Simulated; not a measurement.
SrZrO3 (cubic perovskite, space group No. 221) at seven volumes, HSE06 in a plane-wave PAW code, scaled uniformly. One row is withheld.

```
V (Å³/atom)  P (GPa)
-----------  -------
12.885             ?
13.309         11.92
13.734          5.50
14.159          0.02
14.584         -4.65
15.008         -8.65
15.433        -12.06
```

Task: Fit the shown pressures and predict the withheld one.

Result: P = (3/2)B₀(x^(7/2) − x^(5/2))[1 + (3/4)(B′ − 4)(x − 1)] with x = (V₀/V)^(2/3). Least squares on the six rows gives V₀ = 14.161 Å³/atom, B₀ = 168 GPa, B′ = 4.26. At V = 12.885, x = 1.0650 and P = 19.41 GPa. The run itself gave 19.43 GPa.

Space group Pm-3m (cubic perovskite). The first step of the workflow began from a Materials Project structure, measured or hypothetical; the Crystallography Open Database files this formula in space group No. 221, but the cells were not matched. Whether it is the stable phase at ambient conditions was not checked. Symmetry was held in the HSE06 relaxation; its stability against distortions is not shown here. The run is not spin-polarised.

Potentials: the later of the program's two PAW sets.
